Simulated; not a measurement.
Input and command of a plane-wave DFT calculation:

```yaml
crystal:
  lattice:
    - [-2.1574559043, 2.1574559043, 6.8007031406]
    - [2.1574559043, -2.1574559043, 6.8007031406]
    - [2.1574559043, 2.1574559043, -6.8007031406]
  atoms:
    - { symbol: Cd, position: [0.8450012863, 0.8450012863, 0.0] }
    - { symbol: Bi, position: [0.1649114312, 0.1649114312, 0.0] }
    - { symbol: Br, position: [0.486085519, 0.486085519, 0.0] }
    - { symbol: O, position: [0.7520008818, 0.2520008818, 0.5] }
    - { symbol: O, position: [0.2520008818, 0.7520008818, 0.5] }
    - { symbol: Mg, position: [0.0416666667, 0.5416666667, 0.5] }
basis:
  ecutwfc: 420
kpoints:
  mp_grid: { grid: [6, 6, 6] }
hamiltonian:
  xc: pbe
  dispersion: d3bj
scf:
  occupations: { method: gaussian, width: 0.1 }
output:
  forces: true
  stress: true
  eigenvalues: true
```

```bash
dft run input.yaml --threads 2 --pin off --max-ram 5120MiB --backend cpu --events-out ev --progress --plain --runs-dir out
```

Processor: Arm Neoverse V1, 2 threads, on a host shared with other jobs.

Q: Estimate time, memory and problem size.

A: About 11 s on 2 threads of Arm Neoverse V1, on a shared host, peak memory 0.48 GiB. It solves 39 bands at 46 k points (the mesh reduced by the symmetry that the task leaves, which can be less than the crystal's) with about 2471 plane waves, in 8 SCF iterations.
